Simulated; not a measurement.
**LaZn5 under compression: one row to predict**

The cell was reached from a generator's guess, though it ends in a space group that the part of the Crystallography Open Database at hand lists for this formula.

These are results of an electronic-structure code, DFT PBE, scalar-relativistic, plane waves, PAW, not measurements. Plane waves to 420 eV, a 6×6×8 mesh through Γ for the 6-atom cell and 0.10 eV Gaussian smearing; no spin polarisation.

Space group P6/mmm (No. 191). a = 5.474 Å, b = 5.474 Å, c = 4.265 Å, α = 90.00°, β = 90.00°, γ = 120.00°
```json
{"atom": "La", "site": "1a", "symmetry": "6/mmm", "x": "0.0000", "y": "0.0000", "z": "0.0000"}
{"atom": "Zn", "site": "3g", "symmetry": "mmm", "x": "0.0000", "y": "0.5000", "z": "0.5000"}
{"atom": "Zn", "site": "2c", "symmetry": "-6m2", "x": "0.3333", "y": "0.6667", "z": "0.0000"}
```

The cell was set to several volumes, with shape and atoms relaxed at each where symmetry leaves them free. Pressure is positive in compression, and energies count from the lowest row. No row has a gap on its mesh.

```csv
row,V (Å³/atom),P (GPa),ΔE (meV/atom)
1,16.231,12.20,74.3
2,16.784,8.30,39.2
3,17.337,?,?
4,17.891,2.30,3.8
5,18.444,-0.01,0.0
6,18.997,-1.93,3.5
7,19.551,-3.53,13.0
8,20.288,-5.26,33.3
```

Question: Find B = −V·ΔP/ΔV from rows 4 and 6 and from rows 1 and 2, and from the two its slope B′ and its value B0 at zero pressure.

Answer: Rows 4 and 6 give −(17.891 + 18.997)/2 × (-1.93 − (2.30))/(18.997 − 17.891) = 70.5 GPa at a mean pressure of 0.18 GPa. Rows 1 and 2 give −(16.231 + 16.784)/2 × (8.30 − (12.20))/(16.784 − 16.231) = 116.4 GPa at a mean pressure of 10.25 GPa. So B′ = (116.4 − 70.5)/(10.25 − (0.18)) = 4.56 and B0 = 70.5 − 4.56 × (0.18) = 69.7 GPa. A third-order Birch–Murnaghan fit to all the energies gives B0 = 69.8 GPa and B′ = 4.9.

Question: Estimate the pressure and energy of row 3.

Answer: From row 5, V0 = 18.444 × (1 + (-0.01)/69.7) = 18.441 Å³/atom. Murnaghan's form P = (B0/B′)·[(V0/V)^B′ − 1] gives (69.7/4.56) × [(18.441/17.337)^4.56 − 1] = 4.97 GPa; the computed pressure is 5.04 GPa, so the estimate is off by -0.07 GPa. The work of compression from row 4, with the mean of the two pressures, gives ΔE = 3.8 + (4.97 + 2.30)/2 × (17.891 − 17.337)/160.2 × 1000 = 16.4 meV/atom (1 eV/Å³ = 160.2 GPa); the computed value is 16.3 meV/atom.

All volumes keep the k mesh of the relaxed cell. A later test with randomly moved atoms came back to the same energy, though modes that don't fit the test's cell weren't probed.

Wall times with 6 atoms in the input, where recorded: PBE fixed-volume relaxation (7 runs), 8.8 to 12 s each; PBE cell relaxation (2 runs), 4.5 to 16 s each. They ran on one thread of AMD EPYC 9R45 (Zen 5). Launch command: `dft run input.yaml --threads 1 --pin off --max-ram 2560MiB --backend cpu --events-out ev --progress --plain --runs-dir out`. The times give a sense of scale, and aren't a controlled comparison. The hosts were shared, so the times are rough. The program was a development build.
